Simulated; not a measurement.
## Data sheet: Co$_{3}$C (DFT)

Co$_{3}$C:
```yaml
crystal:
  lattice:
    - [0.00000, 2.65562, 2.65562]
    - [2.65562, 0.00000, 2.65562]
    - [2.65562, 2.65562, 0.00000]
  atoms:
    - { symbol: C, position: [0.00000, 0.00000, 0.00000] }
    - { symbol: Co, position: [0.50000, 0.50000, 0.50000] }
    - { symbol: Co, position: [0.25000, 0.25000, 0.25000] }
    - { symbol: Co, position: [0.75000, 0.75000, 0.75000] }
```
The run is spin-polarised; directions of the spins, atom by atom: 0 ↑ ↑ ↑.

Space group Fm-3m (No. 225); conventional cell a = 5.3112 Å, b = 5.3112 Å, c = 5.3112 Å, α = 90.00°, β = 90.00°, γ = 90.00°.

Method: the unnamed program at the r²SCAN level (PAW). The cell and atoms are relaxed at this level. Other levels are named where they apply.

### Cell and energy

- Volume per atom: 9.36 Å³
- Density: 8.37 g/cm³
- Formation energy from the elements (no fitted shifts): 0.97 eV/atom

### Electronic structure

* **Electronic character**: metallic (no gap)
* **Density of states at the Fermi level**: 0.74 states/eV per atom (mean over ±0.08 eV)

### Magnetism

* **Magnetic order**: ferromagnetic
* **Net moment**: 1.29 μB per atom

### Mechanics

- Bulk modulus (Birch–Murnaghan fit) = 210 GPa
- Pressure derivative B′ = 4.8

The cell is a constructed one: a structure type filled with these elements; neither database checked (COD, Materials Project) lists it. Whether it is the stable phase at ambient conditions was not checked. The cell was relaxed with r²SCAN under the symmetry of its start; whether a distortion lowers the energy is not shown. Spin order of the final state: ferromagnetic, chosen from 3 collinear starts compared on coarse meshes (ties went to the first, and starts can fall back to one state), not a proven ground state. Other orbital occupations within this spin state were not tried. For itinerant 3d metals, meta-GGAs of the SCAN family and hybrids are commonly reported to give too large moments. The references are the lowest solids computed at this level, not always the standard phases.

Potentials: the earlier of the program's two PAW sets.
